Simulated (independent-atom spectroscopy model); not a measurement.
## GaAu: ion backscattering

Material: GaAu, density 12.927 g/cm³ (from a cell in the Crystallography Open Database). Simulated ion backscattering from a thin film (Rutherford cross sections with L'Ecuyer screening, mean atomic weights, no energy loss or resonances); ideal resolution, and atoms about as light as the ion give no peak.

Conditions: 3 MeV ⁷Li ions, scattering angle 170°.

```
energy (keV)  assignment  relative intensity  kinematic factor  cross section (b/sr)
        2009          Ga                15.3            0.6698                  1.23
        2604          Au               100.0            0.8681                  8.05
```

Task: How do the shares of the listed intensity compare with the atomic fractions?

Result: Au: 86.7 % of the intensity, 50.0 % of the atoms; Ga: 13.3 % of the intensity, 50.0 % of the atoms. The Rutherford cross section grows roughly as Z².
